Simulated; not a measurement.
A run. Input:

Input:
```yaml
crystal:
  lattice:
    - [3.1663800611, 0.0, 0.0]
    - [-1.5831900305, 2.7421655709, 0.0]
    - [0.0, 0.0, 26.0]
  periodic: [true, true, false]
  atoms:
    - { symbol: Mg, position: [0.0, 0.0, 0.5] }
kpoints:
  mp_grid: { grid: [24, 24, 1] }
hamiltonian:
  xc: r2scan
  dispersion: d4
  pseudopotentials: { kind: paw }
scf:
  occupations: { method: gaussian, width: 0.1 }
relax:
  f_tol: 0.005
  max_steps: 150
output:
  eigenvalues: true
  stress: true
  write_potential: true
  volumetric_format: []
```

Output (shortened):

```
WARN output.stress: scf.convergence.dr2_threshold = 1e-7 eV (the SCF's general default) is looser than the 1e-10 eV advised for a printed stress (1e-10 eV for …
Pseudopotential: Mg, paw, valence charge 10
Functional definition: r2SCAN
Crystal: 1 atoms, lattice volume = 225.751 Å³
Basis set: ecut = 500 eV, 5675 PW (Γ), exchange–correlation on 96×96×768 points (64 copies of the dense FFT grid, shifted against one another)
Bands: 9, of which v1, the nominal top of the filled ones, is band 5 counted from 1 (4 counted from 0)
Symmetry: 24 space group operations
Space group: P6/mmm (ITA 191), of the structure as read, at distance tolerance 6.1e-5 Å
k-points: 61 of 576
SCF iter   1: F=—  HF=-1925.732476 eV  |F-HF|=—  |Δ(HF+E_count)|=         —  Δρ=2.43e-3  dr2=5.75e-3  dr2_τ=1.34e-4  ethr=1.77e-3  ⟨swp⟩=8.4  Hψ=4940  notcnv=0
preconditioner: auto → LDOS
SCF iter   2: F=—  HF=-1925.739641 eV  |F-HF|=—  |Δ(HF+E_count)|=   7.17e-3  Δρ=1.03e-3  dr2=1.64e-3  dr2_τ=2.39e-5  ethr=5.75e-5  ⟨swp⟩=2.6  Hψ=1660  notcnv=0  defer=3
SCF iter   3: F=—  HF=-1925.738378 eV  |F-HF|=—  |Δ(HF+E_count)|=   1.26e-3  Δρ=1.94e-4  dr2=2.13e-4  dr2_τ=4.64e-7  ethr=1.64e-5  ⟨swp⟩=2.0  Hψ=1061  notcnv=0  defer=3
SCF iter   4: F=—  HF=-1925.738506 eV  |F-HF|=—  |Δ(HF+E_count)|=   1.27e-4  Δρ=3.29e-5  dr2=7.36e-6  dr2_τ=2.93e-8  ethr=2.13e-6  ⟨swp⟩=2.2  Hψ=809  notcnv=0  defer=3
SCF iter   5: F=—  HF=-1925.738510 eV  |F-HF|=—  |Δ(HF+E_count)|=   4.52e-6  Δρ=7.74e-6  dr2=3.73e-7  dr2_τ=6.72e-10  ethr=7.36e-8  ⟨swp⟩=3.0  Hψ=763  notcnv=0  defer=3
SCF iter   6: F=-1925.738511 eV  HF=-1925.738511 eV  |F-HF|=1.71e-8  |Δ(HF+E_count)|=   7.90e-7  Δρ=1.32e-6  dr2=1.86e-8  dr2_τ=6.28e-11  ethr=1.00e-9  ⟨swp⟩=16.6  Hψ=4737  notcnv=0
SCF 1 converged in 6 iterations: F = -1925.738511 eV  dr2 = 1.86e-8
relax step   1: F+E_penalty+E_count = -1925.73851122 eV  Δ(F+E_penalty+E_count) = +0.000e0 eV  max|allowed force component| = 0.000e0 eV/Å  Δτ_max = 0.0000 Å  (6 SCF iters, accepted)
Crystal: 1 atoms, lattice volume = 225.751 Å³
iter 1 solved again at ethr=1.86e-10 eV; its pass at ethr=3.10e-3 eV (dr2=1.86e-8 eV) is discarded
SCF iter   1: F=—  HF=-1925.738511 eV  |F-HF|=—  |Δ(HF+E_count)|=         —  Δρ=1.32e-6  dr2=1.86e-8  dr2_τ=6.28e-11  ethr=1.86e-10  ⟨swp⟩=1.0  Hψ=4515  notcnv=0
preconditioner: auto → LDOS
SCF iter   2: F=-1925.738511 eV  HF=-1925.738511 eV  |F-HF|=1.72e-9  |Δ(HF+E_count)|=   1.93e-8  Δρ=6.26e-7  dr2=3.50e-9  dr2_τ=2.54e-12  ethr=1.86e-10  ⟨swp⟩=11.8  Hψ=3578  notcnv=0
SCF 2 converged in 2 iterations: F = -1925.738511 eV  dr2 = 3.50e-9
WARN: The output density's exchange-correlation potential varies sharply where the density is thin …
SCF converged after 2 iterations
Free energy (F): -1925.738511 eV
Harris-Foulkes:  -1925.738511 eV  (|F-HF|=1.72e-9)
Internal energy: -1925.734350 eV  (E = F + TS)
E sigma→0 (E₀):  -1925.736431 eV
Entropy (-TS):   -0.004161 eV (-4.161 meV/atom)
Fermi energy:    -3.532950 eV
--- Per-component energies (eV) ---
  E_band       = -465.579042
  E_kinetic    = 72.969371
  E_local      = -7846.612042  (includes V_loc(G=0)·N_el)
  E_nonlocal   = 96.123236
  E_hartree    = 3645.030281
  E_xc         = -25.101941
  E_vxc        = -36.573995  (∫ρ·V_xc dr)
  E_paw        = -296.594883  (= ΣΔE_a)
  E_vpaw       = -44.058909  (= ΣTr[D̂ρ^β])
  E_aug_tail   = -0.000001  (compensation charges beyond the density's cutoff)
  E_vtau       = 2.509218  (kinetic-family band-sum trace: ∫τ·v_τ [+ j·A + Jᵃ·Aᵃ] dr)
  E_ewald      = 2428.494026
  E_disp       = -0.016191  (pairwise vdW)
  E_core_change = -0.026208  (= ΣΔE_core)
  E_smearing   = -0.004161  (= −TS)
  E_closure    =  0.000000  (closes the sum)
  Σ components = -1925.738511   (vs F -1925.738511, Δ=0.00e0)
  [band-id]    e_kinetic+e_local+e_nonlocal+2·e_hartree+e_vxc+e_vpaw+e_augmentation_tail+e_vtau = -465.582559   (vs E_band -465.579042, Δ=-3.52e-3)
--- Forces (eV/Å), atoms counted from 1 ---
  atom   1  Mg     0.00000000     0.00000000     0.00000000
  max |Σ_I F_I| component: 0.0 eV/Å
--- 2D stress c σ (N/m, compression-positive) ---
       -1.240456       0.000000       0.000000
        0.000000      -1.240456       0.000000
        0.000000       0.000000       0.000000
  P = ½ c Tr σ = -1.2405 N/m
--- Band table (eV; the first three rows and the last of 61) ---
  k-point 0: bands = ["-82.9104", "-48.0690", "-47.9618", "-47.9618", "-8.6685", "-4.0148", "-0.7198 (-0.7207°)", "0.0301", "0.4941"]
  k-point 1: bands = ["-82.9104", "-48.0689", "-47.9623", "-47.9619", "-8.6314", "-3.9788", "-0.6846 (-0.6855°)", "0.0648", "0.5289"]
  k-point 2: bands = ["-82.9103", "-48.0688", "-47.9637", "-47.9623", "-8.5200", "-3.8708", "-0.5789 (-0.5798°)", "0.1691", "0.6333"]
  k-point 60: bands = ["-82.9080", "-48.0652", "-47.9811", "-47.9811", "-2.2916", "-2.2916", "-0.4480", "2.5714", "3.0813"]
  ° read free of the cell's end (the report's vacuum.weakly_bound_levels)
--- Relaxed structure (1 steps of the walk, 1 accepted, 0 SCFs on fresh bases) ---
  F+E_penalty+E_count = -1925.73851122 eV   max|allowed force component| = 0.000e0 eV/Å
  cell:  # Å, volume = 225.7512 Å³
    - [3.1663800610716386, -2.8867456649448316e-11, 0.0]
    - [-1.5831900305108193, 2.742165570938995, 0.0]
    - [0.0, 0.0, 26.0]
  atoms:
    - { symbol: Mg, position: [0.0, 0.0, 0.5000000000000001] }
```

Cost: very roughly 70 core-seconds on shared cores.

This run is a variant of the relaxed cell: strain +4 % along x, +4 % along y, atoms relaxed.

The layer was typed in or built on a layer type; whether it exists free-standing was not checked. It is flat by the symmetry kept. The strained cell keeps its size and symmetry.

Potentials: the later of the program's two PAW sets.

The program is a plane-wave DFT code.
